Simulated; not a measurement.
LuNi2 single point

Input file of the program:

```yaml
crystal:
  lattice:
    - [3.505846, 0.0, 0.0]
    - [-1.752923, 3.036156, 0.0]
    - [0.0, 0.0, 3.786314]
  atoms:
    - { symbol: Lu, position: [0.0, 0.0, 0.0] }
    - { symbol: Ni, position: [0.3333, 0.6667, 0.5] }
    - { symbol: Ni, position: [0.6666, 0.3333, 0.5] }
  symmetry: { tolerance: 0.0003 }
kpoints:
  mp_grid: { grid: [11, 11, 9], shift: [0, 0, 0] }
  band_path:
    path:
      - [0.0, 0.0, 0.0]
      - [0.49999973, 3.5e-07, 0.0]
      - [0.33333316, 0.33333386, 0.0]
      - [0.0, 0.0, 0.0]
      - [0.0, 0.0, 0.5]
      - [0.49999973, 3.5e-07, 0.5]
      - [0.33333316, 0.33333386, 0.5]
      - [0.0, 0.0, 0.5]
      - [0.49999973, 3.5e-07, 0.5]
      - [0.49999973, 3.5e-07, 0.0]
      - [0.33333316, 0.33333386, 0.5]
    npoints: 6
magnetization:
  spin_polarized: false
scf:
  occupations: { method: fermi_dirac }
  lower_state_search: "off"
  max_iter: 200
hamiltonian:
  pseudopotentials: { kind: paw }
  xc: r2scan
basis:
  ecutwfc: 500
  fft_grid_basis: typed
output:
  forces: true
  stress: true
  eigenvalues: true
  bader: true
  populations: true
  elf: true
  write_potential: true
  volumetric_format: npy
  dos:
    e_range: [-12, 8]
    de: 0.05
    projected: { site_lists: { Lu: [Lu], Ni: [Ni] } }
checkpoint:
  read: saved_state
```

The saved state is an earlier solution for the same cell, perhaps on another mesh. 

Output (shortened):

```
Free energy (F): -26434.2290 eV
Harris-Foulkes:  -26434.2290 eV  (|F-HF|=1.25e-8)
Internal energy: -26434.1663 eV  (E = F + TS)
E sigma→0 (E₀):  -26434.1977 eV
Entropy (-TS):   -0.0627 eV (-20.913 meV/atom)
Fermi energy:    20.4462 eV
--- Per-component energies (eV) ---
  E_band       = -399.1797
  E_kinetic    = 1004.2058
  E_local      = -13009.4265  (includes V_loc(G=0)·N_el)
  E_nonlocal   = 1850.2650
  E_hartree    = 5510.0195
  E_xc         = -378.8485
  E_vxc        = -537.0197  (∫ρ·V_xc dr)
  E_paw        = -10673.4123  (= ΣΔE_a)
  E_vpaw       = -761.8662  (= ΣTr[D̂ρ^β])
  E_aug_tail   = 0.0005  (compensation charges beyond the density's cutoff)
  E_vtau       = 34.6103  (kinetic-family band-sum trace: ∫τ·v_τ [+ j·A + Jᵃ·Aᵃ] dr)
  E_ewald      = -10737.0471
  E_core_change = 0.0774  (= ΣΔE_core)
  E_smearing   = -0.0627  (= −TS)
--- Stress (GPa, compression-positive) ---
       50.5319       0.0000       0.0000
        0.0000      50.5319       0.0000
        0.0000       0.0000      20.2830
  P = ⅓ Tr σ = 40.4490 GPa (404.490 kbar)
--- Löwdin populations: 3 sites ---
  site symbol       q [e]
     0     Lu     25.2009
     1     Ni     17.7258
     2     Ni     17.7258
  spilling = 0.0057 (of n_electrons = 61.0000)
--- Bader charges: 3 sites ---
  site symbol  charge [e]  shift [e]
     0     Lu      1.5496     0.0000
     1     Ni     -0.7750     0.0000
     2     Ni     -0.7746     0.0000
```

Origin: a known structure type with other elements, at an estimated volume, so it need not be a known compound. Caveats: no spin polarisation, so a magnetic state may lie lower; atoms or cell far from equilibrium.

Time and hardware: the run behind this (3 atoms in its input) needed 35 s (wall time) on one thread (processor not recorded). The program was a development build.
